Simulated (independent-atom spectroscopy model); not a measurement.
**X-ray reflectivity of TaN / CeO₂ / GaN**

Calculated: specular X-ray reflectivity by Parratt recursion with Névot-Croce roughness and Henke factors; no beam divergence or background; θ is the grazing angle of incidence, not 2θ. Photon energy 10000 eV; layers from the top.

| layer | density (g/cm³) | thickness (nm) | roughness of its top (nm) |
| --- | --- | --- | --- |
| TaN | 12.87 | 2.36 | 0.77 |
| CeO₂ | 7.02 | 22.2 | 0.17 |
| GaN | 6.15 | substrate | 0.56 |

(θ (°), log₁₀ R): (0.080, -0.03), (0.110, -0.05), (0.140, -0.06), (0.170, -0.08), (0.200, -0.10), (0.230, -0.14), (0.260, -0.20), (0.290, -0.39), (0.320, -0.81), (0.350, -0.93), (0.380, -1.14), (0.410, -1.38), (0.440, -1.41), (0.470, -1.49), (0.500, -1.69), (0.530, -1.82), (0.560, -1.84), (0.590, -1.90), (0.620, -2.06), (0.650, -2.21), (0.680, -2.24), (0.710, -2.27), (0.740, -2.38), (0.770, -2.55), (0.800, -2.65), (0.830, -2.66), (0.860, -2.72), (0.890, -2.87), (0.920, -3.04), (0.950, -3.11), (0.980, -3.13), (1.010, -3.22), (1.040, -3.40), (1.070, -3.58), (1.100, -3.64), (1.130, -3.67), (1.160, -3.78), (1.190, -3.99), (1.220, -4.21), (1.250, -4.28), (1.280, -4.29), (1.310, -4.39), (1.340, -4.62), (1.370, -4.90), (1.400, -5.01), (1.430, -4.95), (1.460, -4.93), (1.490, -5.02), (1.520, -5.19), (1.550, -5.31)

The reflectivity stays below one half from 0.29° on. Away from its ends the grid shows 1 minimum deeper than 0.02 in log₁₀ R, and log₁₀ R is -5.3 at 1.55°.
